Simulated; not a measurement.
Suppose Lu2Au takes space group P-3m1 (No. 164), with Lu on 2d; Au on 1b.

Theory: DFT PBE, scalar-relativistic, plane waves, PAW. Cutoff 420 eV, Γ-centred mesh, Gaussian smearing, no spin polarisation.

Energies over the elements count from the elements' standard structures at the same level, with no fitted energy shifts.

Q: Which cell and coordinates does it relax to?

A:

Space group P-3m1 (No. 164). a = 3.690 Å, b = 3.690 Å, c = 6.876 Å, α = 90.00°, β = 90.00°, γ = 120.00°
```json
{"atom": "Lu", "site": "2d", "symmetry": "3m.", "x": "0.3333", "y": "0.6667", "z": "0.7897"}
{"atom": "Au", "site": "1b", "symmetry": "-3m.", "x": "0.0000", "y": "0.0000", "z": "0.5000"}
```

It has the cadmium iodide type. Lu has 3 Au at 2.92 Å and 9 Lu at 3.59–3.69 Å; Au is surrounded by 6 Lu at 2.92 Å and 6 Au at 3.69 Å. Another local minimum with the same sites may exist.

Q: And its energy and gap?

A: The formation energy is −0.37 eV/atom and the gap on the 12×12×8 mesh of the 3-atom cell is 0 eV (a metal). Whether it is stable depends on the other phases of the system, which aren't compared here.

The last run used Gaussian smearing of 0.10 eV. These runs have no spin–orbit coupling, which can matter for Au. A structure relaxed within its symmetry needn't be a true minimum.

Wall times with 3 atoms in the input, where recorded: PBE single point, 7.2 s; PBE cell relaxation (2 runs), 2.4 to 5.4 min each. They ran on one thread of Intel Xeon at 2.5 GHz (Skylake/Cascade Lake). Each time covers all that its run computed. The hosts were shared with other jobs. The program was a development build.
